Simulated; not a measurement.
## MgAl2C2, first-principles data

MgAl2C2:
```xyz
5
Lattice="3.3909 0.0000 0.0000 -1.6955 2.9366 0.0000 0.0000 0.0000 5.8247" Properties=species:S:1:pos:R:3 pbc="T T T"
Mg     0.0000     0.0000     0.0000
Al     1.6955     0.9789     2.0388
Al     0.0000     1.9578     3.7858
C      0.0000     1.9578     1.5733
C      1.6955     0.9789     4.2513
```

Space group P-3m1 (No. 164); conventional cell a = b = 3.3909 Å, c = 5.8247 Å, α = β = 90.00°, γ = 120.00°.

Method: the unnamed program at the PBE level (PAW). Geometry: relaxed at this level of theory. Other levels are named where they apply.

### Cell and energy

| Quantity | Result |
|---|---|
| Volume per atom | 11.60 Å³ |
| Density | 2.93 g/cm³ |
| Formation energy from the elements (no fitted shifts) | -0.059 eV/atom |

### Electronic structure

| Item | Value |
|---|---|
| Band gap | 1.71 eV (indirect) |
| Valence-band maximum | on the K–Γ line, 76 % of the way from K |
| Conduction-band minimum | off the standard path, at k = (0.000, -0.469, 0.336) in fractions of the reciprocal vectors |
| Smallest direct gap on the standard path | 2.93 eV |
| Electron effective mass | 0.26, 0.36, 0.53 mₑ (principal values) |
| Hole effective mass | 0.27, 1.0, 5.7 mₑ (principal values) |

### Mechanics

| Property | Result |
|---|---|
| Bulk modulus (Birch–Murnaghan fit) | 129 GPa |
| Pressure derivative B′ | 4.0 |

The workflow started from a Materials Project entry (that database holds measured and hypothetical structures alike); the Crystallography Open Database copy checked does not list it. Whether it is the stable phase at ambient conditions was not checked. Symmetry was held in the PBE relaxation; whether a distortion lowers the energy is not shown. The references are the lowest solids computed at this level, not always the standard phases.

Potentials: the later of the program's two PAW sets.
